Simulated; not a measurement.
Relaxation of a generated cell, Zr built in the AFLOW prototype A_hR1_166_a (A_i); 1 atom in the cell, which starts as R-3m, hexagonal axes (No. 166), hR1; a = b = 4.3651 Å, c = 4.2260 Å, α = β = 90.00°, γ = 120.00°. The numbers are results of r2SCAN (plane waves to 500 eV, PAW, scalar-relativistic), not measurements. Γ-centred k-mesh 11×11×11 on the run's cell (coarser than for final values), Fermi–Dirac smearing 0.05 eV. This is the first round of the run.

The optimiser's lines from the output (shortened; P is positive under compression):

```
relax step   1: F+E_penalty+E_count = -4194.37188556 eV  Δ(F+E_penalty+E_count) = +0.000e0 eV  max|allowed force component| = 0.000e0 eV/Å  Δτ_max = 0.0000 Å  P = +1.969 GPa  Ω = 23.245 Å³  (6 SCF iters, dr2 threshold 1.00e-7 eV, accepted)
relax step   2: F+E_penalty+E_count = -4194.52528679 eV  Δ(F+E_penalty+E_count) = -1.534e-1 eV  max|allowed force component| = 0.000e0 eV/Å  Δτ_max = 0.0000 Å  P = -0.622 GPa  Ω = 23.504 Å³  (7 SCF iters, dr2 threshold 1.00e-7 eV, accepted)
relax step   3: F+E_penalty+E_count = -4194.64036268 eV  Δ(F+E_penalty+E_count) = -1.151e-1 eV  max|allowed force component| = 0.000e0 eV/Å  Δτ_max = 0.0000 Å  P = +0.134 GPa  Ω = 23.015 Å³  (7 SCF iters, dr2 threshold 1.00e-7 eV, accepted)
relax step   4: F+E_penalty+E_count = -4194.74845731 eV  Δ(F+E_penalty+E_count) = -1.081e-1 eV  max|allowed force component| = 0.000e0 eV/Å  Δτ_max = 0.0000 Å  P = +1.045 GPa  Ω = 22.668 Å³  (7 SCF iters, dr2 threshold 1.00e-7 eV, accepted)
relax step   5: F+E_penalty+E_count = -4194.85746509 eV  Δ(F+E_penalty+E_count) = -1.090e-1 eV  max|allowed force component| = 0.000e0 eV/Å  Δτ_max = 0.0000 Å  P = +1.484 GPa  Ω = 22.535 Å³  (7 SCF iters, dr2 threshold 1.00e-7 eV, accepted)
relax step   6: F+E_penalty+E_count = -4194.92463779 eV  Δ(F+E_penalty+E_count) = -6.717e-2 eV  max|allowed force component| = 0.000e0 eV/Å  Δτ_max = 0.0000 Å  P = +1.838 GPa  Ω = 22.417 Å³  (7 SCF iters, dr2 threshold 1.00e-7 eV, accepted)
relax step   7: F+E_penalty+E_count = -4194.93420276 eV  Δ(F+E_penalty+E_count) = -9.565e-3 eV  max|allowed force component| = 0.000e0 eV/Å  Δτ_max = 0.0000 Å  P = -0.334 GPa  Ω = 23.012 Å³  (5 SCF iters, dr2 threshold 1.00e-7 eV, accepted)
relax step   8: F+E_penalty+E_count = -4194.93618991 eV  Δ(F+E_penalty+E_count) = -1.987e-3 eV  max|allowed force component| = 0.000e0 eV/Å  Δτ_max = 0.0000 Å  P = +0.789 GPa  Ω = 22.729 Å³  (7 SCF iters, dr2 threshold 1.00e-7 eV, accepted)
relax step   9: F+E_penalty+E_count = -4194.93705290 eV  Δ(F+E_penalty+E_count) = -8.630e-4 eV  max|allowed force component| = 0.000e0 eV/Å  Δτ_max = 0.0000 Å  P = -0.138 GPa  Ω = 22.981 Å³  (5 SCF iters, dr2 threshold 1.00e-7 eV, accepted)
relax step  10: F+E_penalty+E_count = -4194.93711490 eV  Δ(F+E_penalty+E_count) = -6.200e-5 eV  max|allowed force component| = 0.000e0 eV/Å  Δτ_max = 0.0000 Å  P = +0.000 GPa  Ω = 22.943 Å³  (4 SCF iters, dr2 threshold 1.00e-7 eV, accepted)
relax step  11: F+E_penalty+E_count = -4194.94008105 eV  Δ(F+E_penalty+E_count) = -2.966e-3 eV  max|allowed force component| = 0.000e0 eV/Å  Δτ_max = 0.0000 Å  P = +0.039 GPa  Ω = 22.943 Å³  stress off target by 7.62e-2 GPa  SCF on the basis re-selected at this cell (its energy is not comparable with the rows above)  (7 SCF iters)
relax step  12: F+E_penalty+E_count = -4194.94008532 eV  Δ(F+E_penalty+E_count) = -4.266e-6 eV  max|allowed force component| = 0.000e0 eV/Å  Δτ_max = 0.0000 Å  P = +0.002 GPa  Ω = 22.953 Å³  (4 SCF iters, dr2 threshold 1.45e-8 eV, accepted)
relax step  13: F+E_penalty+E_count = -4194.94009444 eV  Δ(F+E_penalty+E_count) = -9.128e-6 eV  max|allowed force component| = 0.000e0 eV/Å  Δτ_max = 0.0000 Å  P = +0.002 GPa  Ω = 22.953 Å³  stress off target by 3.98e-3 GPa  SCF on the basis re-selected at this cell (its energy is not comparable with the rows above)  (5 SCF iters)
```

From the first to the last row the energy changes by -0.57 eV/atom and the volume by -1.3 %. The last row is marked as not comparable with the walk above it, whose basis was carried along; it does compare with step 1, since both stand on a basis selected at the nominal cutoff for their own cell.

Later rounds, restarted from the end of this one on a renewed k-mesh, logged 4 more steps and released under 0.01 eV/atom more. The final structure after all rounds: Im-3m (No. 229), cI2, bcc (W type); a = 3.5801 Å, b = 3.5801 Å, c = 3.5801 Å, α = 90.00°, β = 90.00°, γ = 90.00°. Between re-selections the logged energies stand on a plane-wave basis carried along with the cell. No spin polarisation in the result.

The run could not lose the symmetry of its start.

This is a known allotrope of Zr, reached from a generated start. Known forms of Zr include space group No. 194.
